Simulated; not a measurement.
## PaAs₂: settings compared

Run with:

```bash
dft run input.yaml --threads 1 --pin off --max-ram 2560MiB --backend cpu --events-out ev --progress --plain --runs-dir out
```

The input file (plane waves):

```yaml
crystal:
  lattice:
    - [3.979414, 0.0, 0.0]
    - [0.0, 3.979414, 0.0]
    - [0.0, 0.0, 8.150378]
  atoms:
    - { symbol: As, position: [0.0, 0.5, 0.33] }
    - { symbol: As, position: [0.5, 0.0, 0.67] }
    - { symbol: As, position: [0.0, 0.0, 0.0] }
    - { symbol: As, position: [0.5, 0.5, 0.0] }
    - { symbol: Pa, position: [0.0, 0.5, 0.735] }
    - { symbol: Pa, position: [0.5, 0.0, 0.265] }
  symmetry: { tolerance: 0.0003 }
kpoints:
  mp_grid: { grid: [5, 5, 3], shift: [0, 0, 0] }
magnetization:
  spin_polarized: false
scf:
  occupations: { method: cold, width: 0.0363 }
hamiltonian:
  pseudopotentials: { kind: paw }
  xc: r2scan
basis:
  ecutwfc: 500
output:
  forces: true
  stress: true
  eigenvalues: true
  write_density: true
  write_potential: true
  elf: true
  volumetric_format: npy
```

Origin of the cell: a database entry, scaled a little.

Output of this run (shortened):

```
band count auto-derived: 61, from the close of a first SCF at 52 (N_el = 86.0; filled up to band 43; 52 by the electrons, moments and atoms)
Pseudopotentials: kind: paw
Pseudopotential: As, paw, valence charge 15, recommended cutoff 500 eV (meta_gga), As.paw
Pseudopotential: Pa, paw, valence charge 13, recommended cutoff 500 eV (meta_gga), Pa.paw
Functional definition: r2SCAN
  exchange = r2scan_x(k0 = k0, k1 = k1, a1 = a1)
  correlation = r2scan_c
Crystal: 6 atoms, lattice volume = 129.067 Å³
Basis set: ecut = 500 eV, 3261 PW (Γ), exchange–correlation on 120×120×240 points (64 copies of the dense FFT grid, shifted against one another)
Bands: 52, of which v1, the nominal top of the filled ones, is band 43 counted from 1 (42 counted from 0)
Symmetry: 16 space group operations
[… 8 lines left out …]
Initial density: superposition of atomic densities (chi_scale 0.1, normalization cell, long waves kept (reshape's long-wave potential 0.12 eV rms))
Functional: x = r2scan, c = r2scan; τ floored in thin density (d = 2e-4 eV/Å³)
SCF iter   1: F=—  HF=-46779.680306 eV  Δρ=3.97e-2  dr2=5.65e0  dr2_τ=5.23e-2
SCF iter   2: F=—  HF=-46779.506199 eV  S|Δr|=    0.00e0  Δρ=2.67e-2  dr2=1.88e0  dr2_τ=8.45e-3  defer=35
SCF iter   3: F=—  HF=-46779.469960 eV  S|Δr|=    0.00e0  Δρ=1.98e-2  dr2=1.17e0  dr2_τ=4.88e-2  defer=37
SCF iter   4: F=—  HF=-46779.330142 eV  S|Δr|=    0.00e0  Δρ=3.50e-3  dr2=3.07e-2  dr2_τ=4.86e-4  defer=20
SCF iter   5: F=—  HF=-46779.331647 eV  S|Δr|=    0.00e0  Δρ=1.82e-3  dr2=4.32e-3  dr2_τ=9.68e-5  defer=20
SCF iter   6: F=—  HF=-46779.333279 eV  S|Δr|=    0.00e0  Δρ=5.93e-4  dr2=7.36e-4  dr2_τ=2.49e-5  defer=20
SCF iter   7: F=—  HF=-46779.333252 eV  S|Δr|=    0.00e0  Δρ=1.41e-4  dr2=2.67e-5  dr2_τ=1.38e-6  defer=20
SCF iter   8: F=—  HF=-46779.333239 eV  S|Δr|=    0.00e0  Δρ=5.04e-5  dr2=2.58e-6  dr2_τ=7.16e-8  defer=20
SCF iter   9: F=—  HF=-46779.333240 eV  S|Δr|=    0.00e0  Δρ=1.03e-5  dr2=1.46e-7  dr2_τ=3.01e-9  defer=20
SCF iter  10: F=-46779.333240 eV  HF=-46779.333240 eV  S|Δr|=    0.00e0  Δρ=2.91e-6  dr2=8.73e-9  dr2_τ=3.16e-10
SCF 2 converged in 2 iterations: F = -46779.333240 eV  dr2 = 7.12e-9
SCF converged after 12 iterations (10 of them on 52 bands)
Stability not checked: this state was not tested for a lower state beside it, because cold or Methfessel-Paxton smearing, or corrected tetrahedra, fill the levels in a way that the test cannot read (fill_not_monotonic; […]
Free energy (F): -46779.333240 eV
Harris-Foulkes:  -46779.333240 eV  (|F-HF|=1.88e-9)
Internal energy: -46779.331867 eV  (E = F + TS)
E sigma→0 (E₀):  -46779.332782 eV
Entropy (-TS):   -0.001373 eV (-0.229 meV/atom)
Fermi energy:    15.187021 eV
--- Per-component energies (eV) ---
  E_band       = -712.298081
  E_kinetic    = 917.775408
  E_local      = -7507.625157  (includes V_loc(G=0)·N_el)
  E_nonlocal   = -2308.086768
  E_hartree    = 4098.999257
  E_xc         = -743.027353
  E_vxc        = -734.025767  (∫ρ·V_xc dr)
  E_paw        = -32358.386359  (= ΣΔE_a)
  E_vpaw       = 684.128513  (= ΣTr[D̂ρ^β])
  E_aug_tail   = -0.000020  (compensation charges beyond the density's cutoff)
  E_vtau       = 37.537041  (kinetic-family band-sum trace: ∫τ·v_τ [+ j·A + Jᵃ·Aᵃ] dr)
  E_ewald      = -8873.545134
  E_core_change = -5.435741  (= ΣΔE_core)
  E_smearing   = -0.001373  (= −TS)
  Σ components = -46779.333240   (vs F -46779.333240, Δ=0.00e0)
--- Forces (eV/Å), atoms counted from 1 ---
  atom   1  As     0.000000     0.000000     1.390115
  atom   2  As     0.000000     0.000000    -1.390115
  atom   3  As     0.000000     0.000000     0.000000
  atom   4  As     0.000000     0.000000    -0.000000
  atom   5  Pa     0.000000     0.000000    -1.002558
  atom   6  Pa     0.000000     0.000000     1.002558
  max |Σ_I F_I| component: 2.22e-16 eV/Å
--- Stress (GPa, compression-positive) ---
        4.609834       0.000000       0.000000
        0.000000       4.609834       0.000000
        0.000000       0.000000       3.632398
  P = ⅓ Tr σ = 4.2840 GPa (42.840 kbar)
```

The same input was run again with these changes:

1. `basis.ecutrho_ratio` default → 8; `scf.algorithm` default → direct_min
2. `scf.n_extra_bands` default → 2
3. `scf.initial_density.chi_scale` default → 0.0
4. `kpoints.mp_grid.grid` [5, 5, 3] → [2, 2, 2]

```tsv
run	end	SCF iterations	P (GPa)	max force component (eV/Å)	moment (μB)	ΔE(σ→0) (meV/atom)
base	converged	12	4.28	1.390	–	0
1	converged	15	4.28	1.390	–	0.00
2	converged	10	4.28	1.390	–	0.00
3	converged	12	4.28	1.390	–	0.00
4	converged	12	4.50	1.553	–	-5.82
```

Energies are compared only where functional, datasets, charge and starting cell are the same.

Not properties of the system: run 4 (too coarse or loose: `kpoints.mp_grid.grid` = [2, 2, 2]).

Caveats of the base run: no spin-orbit coupling, though heavy elements are present; the k mesh is coarse if the cell is a metal.

The base run ran for 22 s on 1 thread of Arm Neoverse V2, with other jobs on the host, peak memory 0.63 GiB, from the program's own first density.
